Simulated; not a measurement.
CeRu$_{3}$C:
```
CeRu3C
1.0
    4.15657     0.00000     0.00000
    0.00000     4.15657     0.00000
    0.00000     0.00000     4.15657
Ce Ru C
1 3 1
Direct
  0.50000   0.50000   0.50000
  0.50000   0.00000   0.00000
  0.00000   0.50000   0.00000
  0.00000   0.00000   0.50000
  0.00000   0.00000   0.00000
```

Relaxed with r²SCAN. Special points in fractions of this cell's reciprocal vectors: Γ (0.000, 0.000, 0.000); X (0.000, 0.500, 0.000); M (0.500, 0.500, 0.000); R (0.500, 0.500, 0.500).

Question: List the band energies nearest the Fermi level at these points for DFT-r²SCAN with PAW potentials.

Answer: In eV from the Fermi level; about four levels below and three above (degenerate sets whole), none deeper than 8.9 eV; points with the same levels are listed once.

| k | below | above |
|---|---|---|
| Γ | -2.01 -2.01 -2.01 -1.04 -1.04 | 0.45 0.45 0.45 |
| X | -1.27 -1.27 -1.22 -0.52 | 0.83 0.83 0.90 |
| M | -1.40 -1.39 -0.93 -0.88 | 0.55 0.55 0.79 |
| R | -2.56 -2.56 -2.56 -1.44 -1.44 | 0.53 0.53 0.53 |

Space group Pm-3m (anti-perovskite). The first step of the workflow began from a Materials Project structure, measured or hypothetical; the Crystallography Open Database copy checked does not list it. Whether it is the stable phase at ambient conditions was not checked. The r²SCAN relaxation kept the symmetry of its start; whether a distortion lowers the energy is not shown. The run is not spin-polarised. The 4f shell is in the valence. No Hubbard U is applied. Scalar-relativistic: spin–orbit coupling is off unless named, which matters more the heavier the elements.

Potentials: the later of the program's two PAW sets.
